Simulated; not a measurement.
Input:

ZrS₂ (CdI2 type)

```
ZrS2
1.0
    3.67430     0.00000     0.00000
   -1.83715     3.18204     0.00000
    0.00000     0.00000     5.86030
Zr S
1 2
Direct
  0.00000   0.00000   0.00000
  0.33333   0.66667   0.24615
  0.66667   0.33333   0.75385
```

In this cell atom 3 (S, nearest neighbour Zr at 2.565 Å; its periodic images, 3.7 Å or more away, move with it) is moved by s towards the nearest neighbour, unit vector (-0.716, -0.413, 0.562); all other atoms and the cell stay fixed.

Computed with r2SCAN+rVV10 (plane waves to 500 eV, PAW, scalar-relativistic). k mesh 8×8×5 (Γ-centred), Fermi-Dirac smearing 0.05 eV. Energies are smeared free energies. ZrS2 is run without spin polarisation. ZrS2 was relaxed with its symmetry unable to fall. The zero of ΔE is the undisplaced structure.

The scan covers s from -0.260 to 0.260 Å in 11 points.

Problem. Is this a single well or a double well?

Solution. A single well with its minimum at or next to zero displacement.

Problem. Is the energy the same for displacements of ±0.260 Å, and if not, which side lies higher?

Solution. Not even: the positive side lies higher at ±0.260 Å. With its periodic images moving along, the atom's site symmetry in this cell is 3m..

Problem. What is the energy change at s = 0.260 Å?

Solution. 313 meV/cell.

Problem. What is the force constant k = d²E/ds² of this move at s = 0?

Solution. 6.37 eV/Å².

(A displaced cell: forces are minus the slopes of the energy, force constants its curvatures, and phonons follow from these.)
